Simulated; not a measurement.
**Is this Sn₃Bi₂O₃ stable against decomposition?**

Method: DFT PBE, scalar-relativistic, plane waves, PAW. All cells share a 420 eV cutoff and Γ-centred k meshes spaced about 0.3 Å⁻¹ or finer (0.25 for metals, 2π included). No spin polarisation.

Energies over the elements count from the elements' standard structures at the same level (O₂ as a molecule), with no fitted energy shifts. The references include grey tin.

All energies are static (0 K, no zero-point motion). Weakly bound directions are ill-defined at this level, which has no dispersion term (Sn3Bi2O3 P4/nmm, SnO P4/nmm). Spin–orbit coupling, which can matter for Bi, is left out.

The competitors are the elements and 15 reference phases of this chemical system (from databases or known types, among them Bi13O20, Bi2O3, Bi2O5, Bi3O2, Bi4O7, BiO2, Sn2O, Sn3Bi), relaxed at the same level; other known phases may be missing.

The candidate was reached from: a cell proposed by chemical analogy.

```cif
data_structure
_symmetry_space_group_name_H-M 'P4/nmm:1'
_symmetry_Int_Tables_number 129
_cell_length_a 3.8639
_cell_length_b 3.8639
_cell_length_c 24.8703
_cell_angle_alpha 90.000
_cell_angle_beta 90.000
_cell_angle_gamma 90.000
_cell_volume 371.31
loop_
_atom_site_label
_atom_site_type_symbol
_atom_site_symmetry_multiplicity
_atom_site_Wyckoff_symbol
_atom_site_fract_x
_atom_site_fract_y
_atom_site_fract_z
_atom_site_occupancy
Sn1 Sn 2 c 0.00000 0.50000 0.04668 1
Sn2 Sn 2 c 0.00000 0.50000 0.84352 1
Sn3 Sn 2 c 0.50000 0.00000 0.74986 1
Bi1 Bi 2 c 0.00000 0.50000 0.62745 1
Bi2 Bi 2 c 0.50000 0.00000 0.55893 1
O1 O 2 a 0.50000 0.50000 0.00000 1
O2 O 4 f 0.50000 0.50000 0.79703 1
```

The lowest competing mixture at this composition:

```csv
phase,space group,source,share of atoms,ΔE_f (eV/atom)
Bi,-,element,0.2500,-0.0015
SnO,P4/nmm (No. 129),COD,0.7500,-1.261
```

The lowest database cell of Bi (-0.0015) lies slightly below the reference, hence the non-zero entry.

Question: What are the hull's energy here, the candidate's formation energy and its margin?

Answer: The hull lies at -0.946 eV/atom, the weighted sum of the last column. The candidate has -0.887 eV/atom, which is 59 meV/atom above it. The candidate matches no cell in the subsets of the Crystallography Open Database and the Materials Project at hand. It is metastable at best. Phonons aren't part of this comparison.
